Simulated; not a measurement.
Crystals of one structure type (wurtzite) and one family of elements, relaxed and computed with PBEsol in a plane-wave PAW code.

| crystal | V (Å³/atom) | K_Hill (GPa) |
|---|---|---|
| BN | 5.88 | 385 |
| GaN | 11.37 | 189 |
| BP | 11.54 | 170 |
| BAs | 13.53 | ? |
| AlP | 20.46 | 86.9 |
| GaAs | 22.64 | 69.3 |
| AlAs | 22.84 | 72.2 |

Problem. Fit a straight line to ln K against ln V and predict the withheld value.

Solution. Least squares on the 6 shown rows: ln K = -1.26 × ln V + (8.228), with a scatter of 5 %. For BAs this gives 141. The run itself gave 141, within the scatter.

Not the usual ambient phase: BN, wurtzite; BP, wurtzite; BAs, wurtzite; AlP, wurtzite; GaAs, wurtzite; AlAs, wurtzite. All cells were relaxed under the symmetry of their starts (and spin orders); stability against distortions was not tested throughout. Scalar-relativistic: spin–orbit coupling is off unless named, which matters more the heavier the elements.

Potentials: the later of the program's two PAW sets.
